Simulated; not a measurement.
Here is the system:

CeS:
```
CELL_PARAMETERS angstrom
      0.00000     2.84250     2.84250
      2.84250     0.00000     2.84250
      2.84250     2.84250     0.00000
ATOMIC_POSITIONS crystal
  Ce 0.00000 0.00000 0.00000
  S  0.50000 0.50000 0.50000
```

This is the r²SCAN-relaxed structure.

**Question.** All from plane-wave PAW r²SCAN, unless another level is named. Estimate the electronic character.

**Answer.** metallic (no gap).

**Question.** And the formation energy from the elements (no fitted shifts)?

**Answer.** -2.25 eV/atom.

**Question.** Next, the gap with spin–orbit coupling?

**Answer.** none (metallic).

Space group Fm-3m (rock salt). The first step of the workflow began from a Materials Project structure, measured or hypothetical; the Crystallography Open Database files this formula in space group No. 225, but the cells were not matched. Its standing as an ambient phase is unchecked. The cell was relaxed with r²SCAN under the symmetry of its start; of distortions, only those at the zone centre were tested. No spin polarisation was allowed. The 4f shell is in the valence. No Hubbard U is applied. The references are the lowest solids computed at this level, not always the standard phases. Scalar-relativistic: spin–orbit coupling is off unless named, which matters more the heavier the elements.

Potentials: the later of the program's two PAW sets.
